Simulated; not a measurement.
BrSi:
```
CELL_PARAMETERS angstrom
      3.92130     0.00000     0.00000
     -1.96065     3.39595     0.00000
      0.00000     0.00000    37.00000
ATOMIC_POSITIONS crystal
  Si 0.33333 0.66667 0.49033
  Si 0.66667 0.33333 0.50967
  Br 0.33333 0.66667 0.43005
  Br 0.66667 0.33333 0.56995
```
Free-standing layer in the xy plane with vacuum along z and no interaction between images.

Relaxed with r²SCAN+D4. Plane-wave PAW r²SCAN+D4 gives a gap of 1.50 eV.

### Question
What gap does HSE06 give on the same cell (PAW)?

### Answer
2.04 eV, 0.54 eV more. The hybrid was solved on a coarser mesh and at special points; its gap is the smallest among all of these.

```tsv
k	v1 r²SCAN+D4	c1 r²SCAN+D4	v1 HSE06	c1 HSE06
Γ	0.00	1.50	0.00	2.04
M	-0.84	1.70	(withheld)	(withheld)
K	-1.96	3.97	(withheld)	(withheld)
```

### Question
Top valence (v1) and lowest conduction level (c1) in eV from each method's valence maximum (which need not be a listed point): supply the withheld HSE06 values.

### Answer

- M, v1 HSE06: -0.90
- M, c1 HSE06: 2.20
- K, v1 HSE06: -2.10
- K, c1 HSE06: 4.59

Cost on shared cores: the r²SCAN+D4 run (SCF on a 12×12×1 mesh, then bands and DOS) around 3 core-minutes (rough), the HSE06 run (SCF on 9×9×1, then a few points) roughly 22 core-minutes; the tasks are unlike.

Space group P-3m1 (capped honeycomb (chair)-type). The layer was typed in or built on a layer type; whether it exists free-standing was not checked. The cell was relaxed with r²SCAN+D4 under the symmetry of its start; whether a distortion lowers the energy is not shown. Spin–orbit coupling is left out wherever it is not named.

Potentials: the later of the program's two PAW sets.
